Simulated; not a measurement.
Relaxed-ion elastic tensor of NbRu (L1₀ or tetragonal B2, P4/mmm) in GPa (Voigt order), the unnamed program at the PBE level (PAW); density 10.08 g/cm³, 15.98 Å³ per atom.

|  | 1 | 2 | 3 | 4 | 5 | 6 |
|---|---|---|---|---|---|---|
| 1 | 316 | 192 | 196 | 0.0 | 0.0 | 0.0 |
| 2 | 192 | 316 | 196 | 0.0 | 0.0 | 0.0 |
| 3 | 196 | 196 | 310 | 0.0 | 0.0 | 0.0 |
| 4 | 0.0 | 0.0 | 0.0 | 50.7 | 0.0 | 0.0 |
| 5 | 0.0 | 0.0 | 0.0 | 0.0 | 50.7 | 0.0 |
| 6 | 0.0 | 0.0 | 0.0 | 0.0 | 0.0 | 54.9 |

Task: Is the crystal mechanically stable?

Result: Yes: the smallest eigenvalue of C is 50.7 GPa.

Task: Work out the Voigt, Reuss and Hill averages.

Result: K_V = 234, K_R = 234, K_H = 234; G_V = 55.1, G_R = 54.8, G_H = 54.9 GPa.

Task: Give Young's modulus, Poisson's ratio, Pugh's ratio and the universal anisotropy index.

Result: E = 9KG/(3K + G) = 153 GPa; ν = 0.39; K/G = 4.27 (ductile by the Pugh limit of 1.75); A_U = 5G_V/G_R + K_V/K_R − 6 = 0.03.

Task: Estimate the sound speeds and the Debye temperature.

Result: v_l = √((K + 4G/3)/ρ) = 5520 m/s, v_t = √(G/ρ) = 2330 m/s, mean 2640 m/s; Θ = (h/k)(3n/4πV)^(1/3) v_m = 312 K.

Task: Solve the Christoffel equation for the three sound speeds along x, y, z.

Result: Eigenvalues of C_ijkl n_j n_l equal ρv². In km/s, slowest first: x 2.24, 2.33, 5.60; y 2.24, 2.33, 5.60; z 2.24, 2.24, 5.55.

Task: How much does each axis shrink under pressure?

Result: Linear compressibilities β_i = Σ_j S_ij (j = 1 to 3): x 1.4, y 1.4, z 1.4 per TPa.

The first step of the workflow began from a Materials Project structure, measured or hypothetical; the Crystallography Open Database files this formula in space group No. 123, but the cells were not matched. Whether it is the stable phase at ambient conditions was not checked. Symmetry was held in the PBE relaxation; of distortions, only those at the zone centre were tested. The run is not spin-polarised. As this level gives no gap, shear constants depend on the k-mesh and smearing (Fermi–Dirac, 0.1 eV here).

Potentials: the later of the program's two PAW sets.
